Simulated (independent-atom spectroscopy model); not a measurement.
Cs₂MoO₄: microprobe k-ratios

Material: Cs₂MoO₄, density 4.365 g/cm³ (from a DFT-relaxed cell). Simulated microprobe data: single-scattering Monte Carlo (8000 tracks, Dirac elastic cross sections, Joy-Luo stopping), k-ratios against notional pure-element standards, absorption on the way out, no fluorescence or Coster-Kronig feeding. H to Be give no line. Absorption of lines under 1 keV comes from tables that are poor there, so their k-ratios are uncertain by tens of per cent; lines near an edge of the matrix are ill-defined too.

Input settings:

```yaml
task: "epma"
elements: ["Cs", "Mo", "O"]
counts: [2, 1, 4]
density: 4.365   # g/cm^3
beam_energy: 20.0   # keV
take_off_angle: 40   # deg
```

Beam 20 keV at normal incidence, take-off angle 40°.

```csv
line,mass share (%),k-ratio,k / mass fraction,escaping fraction,mean depth (nm)
Cs Lα,62.4,0.566,0.91,0.86,580
Mo Lα,22.5,0.186,0.83,0.62,640
O Kα,15.0,0.0248,0.16,0.07,700
```

Run: 0.79 s of CPU time on 1 thread of Intel(R) Xeon(R) Processor @ 2.60GHz (shared host), peak memory 0.87 GiB. The time includes the standards where they had not yet been cached.
